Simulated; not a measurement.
# PbSe with Cs replacing Pb: gradients before and after relaxing the atoms

Start: a supercell of PbSe (rock salt type, Fm-3m) built from an entry of the Crystallography Open Database (COD), with all atoms left at the host's positions.

```
Cs Pb Se
1.0
     0.00000    9.18195    9.18195
     9.18195    0.00000    9.18195
     9.18195    9.18195    0.00000
Cs Pb Se
1 26 27
Direct
  0.00000 0.00000 0.00000
  0.00000 0.00000 0.33333
  0.00000 0.00000 0.66667
  0.00000 0.33333 0.00000
  0.00000 0.33333 0.33333
  0.00000 0.33333 0.66667
  0.00000 0.66667 0.00000
  0.00000 0.66667 0.33333
  0.00000 0.66667 0.66667
  0.33333 0.00000 0.00000
  0.33333 0.00000 0.33333
  0.33333 0.00000 0.66667
  0.33333 0.33333 0.00000
  0.33333 0.33333 0.33333
  0.33333 0.33333 0.66667
  0.33333 0.66667 0.00000
  0.33333 0.66667 0.33333
  0.33333 0.66667 0.66667
  0.66667 0.00000 0.00000
  0.66667 0.00000 0.33333
  0.66667 0.00000 0.66667
  0.66667 0.33333 0.00000
  0.66667 0.33333 0.33333
  0.66667 0.33333 0.66667
  0.66667 0.66667 0.00000
  0.66667 0.66667 0.33333
  0.66667 0.66667 0.66667
  0.16667 0.16667 0.16667
  0.16667 0.16667 0.50000
  0.16667 0.16667 0.83333
  0.16667 0.50000 0.16667
  0.16667 0.50000 0.50000
  0.16667 0.50000 0.83333
  0.16667 0.83333 0.16667
  0.16667 0.83333 0.50000
  0.16667 0.83333 0.83333
  0.50000 0.16667 0.16667
  0.50000 0.16667 0.50000
  0.50000 0.16667 0.83333
  0.50000 0.50000 0.16667
  0.50000 0.50000 0.50000
  0.50000 0.50000 0.83333
  0.50000 0.83333 0.16667
  0.50000 0.83333 0.50000
  0.50000 0.83333 0.83333
  0.83333 0.16667 0.16667
  0.83333 0.16667 0.50000
  0.83333 0.16667 0.83333
  0.83333 0.50000 0.16667
  0.83333 0.50000 0.50000
  0.83333 0.50000 0.83333
  0.83333 0.83333 0.16667
  0.83333 0.83333 0.50000
  0.83333 0.83333 0.83333
```

Atom numbers follow the list; atoms alike are taken as one site, whose name carries the number of the first.

All values are calculated (DFT, PBE, plane waves and PAW, scalar-relativistic, 420 eV cutoff, Γ-centred 2×2×2 k-points, Fermi–Dirac smearing 0.01 eV, cell charge -1), not measured.

The largest force at the start is 1.2 eV/Å. Relaxing the ions at fixed cell moves them by 0.204 Å at most (atom 30, Se) and 0.072 Å rms.

```json
{"site": "Cs", "atom": "1", "moved (Å)": "0.000", "first shell before": "6 Se at 3.06 Å", "first shell after": "6 Se at 3.26 Å", "V_zz before (10²¹ V/m²)": "0.00", "η before": "–"}
{"site": "Pb2", "atom": "2", "moved (Å)": "0.011", "first shell before": "6 Se at 3.06 Å", "first shell after": "6 Se at 3.05–3.07 Å", "V_zz before (10²¹ V/m²)": "2.01", "η before": "0.05"}
{"site": "Pb5", "atom": "5", "moved (Å)": "0.012", "first shell before": "6 Se at 3.06 Å", "first shell after": "6 Se at 3.05–3.06 Å", "V_zz before (10²¹ V/m²)": "-0.068", "η before": "0.00"}
{"site": "Pb15", "atom": "15", "moved (Å)": "0.051", "first shell before": "6 Se at 3.06 Å", "first shell after": "6 Se at 2.91–3.08 Å", "V_zz before (10²¹ V/m²)": "-7.34", "η before": "0.00"}
{"site": "Se28", "atom": "28", "moved (Å)": "0.010", "first shell before": "6 Pb at 3.06 Å", "first shell after": "6 Pb at 3.06–3.07 Å", "V_zz before (10²¹ V/m²)": "<0.005", "η before": "–"}
{"site": "Se30", "atom": "30", "moved (Å)": "0.204", "first shell before": "5 Pb at 3.06 Å, 1 Cs at 3.06 Å", "first shell after": "5 Pb at 2.91–3.06 Å, 1 Cs at 3.26 Å", "V_zz before (10²¹ V/m²)": "-11.17", "η before": "0.00"}
{"site": "Se32", "atom": "32", "moved (Å)": "0.024", "first shell before": "6 Pb at 3.06 Å", "first shell after": "6 Pb at 3.05–3.08 Å", "V_zz before (10²¹ V/m²)": "0.94", "η before": "0.37"}
```

(1) How do the gradients change?

Results:

(1) 

```
site  atom  V_zz after  η after  change of V_zz
  Cs     1        0.00        –            0.00
 Pb2     2        1.92     0.99           -0.09
 Pb5     5        0.13     0.00           +0.20
Pb15    15      -14.70     0.00           -7.36
Se28    28        0.24     0.00           +0.24
Se30    30       -9.70     0.00           +1.47
Se32    32       -1.46     0.28               –
```

The largest change of V_zz along a kept axis is on Pb15, from -7.34 to -14.70. In per cent, |V_zz| changes by -4 to +100 on Pb, -13 on Se (all sites that start above 0.5, bar those whose gradient vanishes or changes sign or whose main axis turns by over 40°). Where |V_zz| stays above 0.1 and the axes keep their order, η moves most on Pb2, from 0.05 to 0.99. V_zz changes sign on Pb5 (same axis). On Se32 the largest principal value lies along another axis in the second run, so the two V_zz can't be compared directly. Other sites without a gradient aren't listed.

The defect repeats with the cell of 54 atoms, so it feels its images: sites between two images don't show the values beside a lone defect, and zeros or small values of η there can come from the images' arrangement. A uniform background compensates the cell's charge. Spin–orbit coupling is left out, which by the program's warning shifts gradients at and beside heavy atoms such as Pb by some per cent, and by up to a factor of two. With a gap of 0.5 eV on this mesh, small gradients can still move by 0.1 × 10²¹ V/m² or more as the k-mesh gets denser.
Before: The neighbours have not yet relaxed around the defect (largest force 1.2 eV/Å), so a real crystal will differ.
After: The relaxation keeps the site symmetry m-3m of the start, so the impurity can't leave its site; a start off the site could end lower.

Of two timed runs behind this (inputs of 54 atoms), the shorter took 2 min of wall time and the longer 5.2 min, on 4 threads of Arm Neoverse V1. Launch command: `dft run input.yaml --threads 4 --pin off --max-ram 10240MiB --backend cpu --events-out ev --progress --plain --runs-dir out`. The machines were shared, and the program was a development build.
